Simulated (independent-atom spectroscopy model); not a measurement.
**TiAu: calculated X-ray and electron spectroscopy data**

Density 11.812 g/cm³ (from a cell in the Crystallography Open Database); formula mass 245 g/mol; mass fractions Ti 19.5 %, Au 80.5 %.

**Microprobe k-ratios.** Simulated microprobe data: single-scattering Monte Carlo (8000 tracks, Dirac elastic cross sections, Joy-Luo stopping), k-ratios against notional pure-element standards, absorption on the way out, no fluorescence or Coster-Kronig feeding. H to Be give no line.

Beam 15 keV at normal incidence, take-off angle 40°.

| line | mass share (%) | k-ratio | k / mass fraction | escaping fraction | mean depth (nm) |
| --- | --- | --- | --- | --- | --- |
| Ti Kα | 19.5 | 0.208 | 1.06 | 0.85 | 130 |
| Au Mα | 80.5 | 0.766 | 0.95 | 0.78 | 150 |

**Electron backscattering and penetration.** Monte Carlo simulation with 6000 electron tracks, free-atom Dirac elastic cross sections and the Joy-Luo stopping power; no straggling, secondaries or channelling.

Beam tilt 70° from the normal.

```csv
beam (keV),backscatter coefficient,mean exit energy / beam energy,depth holding 99 % of tracks (nm),median deposition depth (nm),radius holding 90 % of exits (nm)
3,0.63,0.78,42,8.7,26
7,0.65,0.82,140,33,83
25,0.67,0.85,1000,270,540
```

Timing: of two timed runs behind this (inputs of 2 atoms), the shorter took 0.52 s of wall time and the longer 0.6 s, on one thread of Intel Xeon at 2.6 GHz (Ice Lake). The hosts were shared, so the times are rough.
